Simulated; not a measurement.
SnSb:
```cif
data_Sb4Sn4
_chemical_formula_sum 'Sn4 Sb4'
_space_group_name_H-M_alt 'Fm-3m'
_space_group_IT_number 225
_space_group_name_Hall '-F 4 2 3'
_cell_length_a 6.08531
_cell_length_b 6.08531
_cell_length_c 6.08531
_cell_angle_alpha 90.000
_cell_angle_beta 90.000
_cell_angle_gamma 90.000
loop_
_atom_site_label
_atom_site_type_symbol
_atom_site_symmetry_multiplicity
_atom_site_Wyckoff_symbol
_atom_site_fract_x
_atom_site_fract_y
_atom_site_fract_z
_atom_site_occupancy
Sn1 Sn 4 a 0.00000 0.00000 0.00000 1
Sb1 Sb 4 b 0.50000 0.50000 0.50000 1
```
(The calculation used a cell of 2 atoms; values per cell refer to that cell.)

Relaxed with PBEsol.

Q: Decompose the optical modes at the zone centre into irreducible representations, and say which are infrared and Raman allowed.

A: Point group m-3m: Γ_opt = T1u. Infrared: T1u. Raman: none.

Q: Assign frequencies (DFPT, PBEsol (plane waves, PAW)).

A: T1u 83 cm⁻¹.

The workflow started from an entry of the Crystallography Open Database (COD), which files this formula under 2 space groups. Whether it is the stable phase at ambient conditions was not checked. The PBEsol relaxation kept the symmetry of its start; of distortions, only those at the zone centre were tested. As this level gives no gap, phonon frequencies hold no LO–TO term and depend on the k-mesh and smearing (Fermi–Dirac, 0.1 eV here). Scalar-relativistic: spin–orbit coupling is off unless named, which matters more the heavier the elements.

Potentials: the later of the program's two PAW sets.
